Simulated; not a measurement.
Monolayer Ti (P4/mbm in the vacuum cell, 4 atoms; Ti with 5 neighbours) is relaxed with PBE (plane waves, PAW). What in-plane lattice and thickness result?

a = 5.087 Å; 0.00 Å between the outermost nuclei.

Electronic character: metallic. Work function: 4.27 eV.

The layer was typed in or built on a layer type; whether it exists free-standing was not checked. It is flat by the symmetry kept. Symmetry was held in the PBE relaxation; its stability against distortions is not shown here. No spin polarisation was allowed.

Potentials: the later of the program's two PAW sets.
